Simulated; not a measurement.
EuS:
```cif
data_EuS
_chemical_formula_sum 'Eu1 S1'
_space_group_name_H-M_alt 'P 1'
_space_group_IT_number 1
_cell_length_a 4.04801
_cell_length_b 4.04801
_cell_length_c 4.04801
_cell_angle_alpha 60.000
_cell_angle_beta 60.000
_cell_angle_gamma 60.000
loop_
_space_group_symop_operation_xyz
  'x, y, z'
loop_
_atom_site_label
_atom_site_type_symbol
_atom_site_fract_x
_atom_site_fract_y
_atom_site_fract_z
_atom_site_occupancy
Eu1 Eu 0.00000 0.00000 0.00000 1
S1 S 0.50000 0.50000 0.50000 1
```
Starting moments (μB, in the order of the atoms Eu S): 7.0 -0.1.

A property workflow with DFT-PBEsol with PAW potentials, all on one shared machine, so costs are rough. They are CPU times relative to one bare SCF run on the 12×12×12 mesh, and much of their spread comes from the meshes listed.

| step | k-mesh, cutoff | relative cost |
|---|---|---|
| first relaxation (coarse mesh) | 7×7×7, 420 eV | [?] |
| final relaxation | 12×12×12, 420 eV | [?] |
| SCF, bands and DOS | 12×12×12 (DOS: 19×19×19), 420 eV | [?] |
| elastic tensor (finite strains) | 18×18×18, 420 eV | 30 |
| Bader charges | 12×12×12, 420 eV | 2 |
| six volumes for the equation of state | 12×12×12, 420 eV | 6 |

### Question
Estimate the withheld costs.

### Answer

- final relaxation, relative cost: 3
- SCF, bands and DOS, relative cost: 3
- first relaxation (coarse mesh), relative cost: 2

Two routes to the bulk modulus. The equation of state gives 60.1 GPa at cost 6; the elastic tensor gives K_Reuss = 60.8 GPa at cost 30, with the shear constants besides. The equation of state is cheaper, in part as the elastic run took a denser mesh. The moduli differ by 1.2 %.

The first relaxation (coarser mesh, looser tolerances) ended 0.40 % from the final volume.

Space group Fm-3m (rock salt). Symmetry was held in the PBEsol relaxation. The runs shown start from the moments given; the last run of the workflow is ferromagnetic, chosen from 3 collinear starts compared on coarse meshes (ties went to the first, and starts can fall back to one state), not a proven ground state. The 4f shell is in the valence, and the state reached may lie above the lowest one. No Hubbard U is applied. This level gives no gap, though real EuS is a semiconductor, so the shear constants here depend on the k-mesh and smearing (Fermi–Dirac, 0.1 eV here). Scalar-relativistic: spin–orbit coupling is off unless named, which matters more the heavier the elements.

Potentials: the later of the program's two PAW sets.
